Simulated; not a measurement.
Crystals of one structure type (zinc blende) and one family of elements, relaxed and computed with PBEsol (plane waves, PAW).

```csv
crystal,gap (eV),ε∞
GaAs,0.42,14.2
InP,0.56,?
BP,1.11,9.30
GaN,1.70,6.00
AlN,3.19,4.65
BN,4.29,4.63
```

Q: Fit a straight line to ln ε∞ against ln E_g and predict the withheld value.

A: Least squares on the 5 shown rows: ln ε∞ = -0.52 × ln E_g + (2.197), with a scatter of 9 %. For InP this gives 12.2. The run itself gave 11.6, within the scatter.

All cells were relaxed under the symmetry of their starts (and spin orders); stability against distortions was not tested throughout. Spin–orbit coupling is left out wherever it is not named.

Potentials: the earlier of the program's two PAW sets. The files were generated under PBE; for other functionals the program regenerates the frozen cores, and for LDA and PBEsol the local potential too.
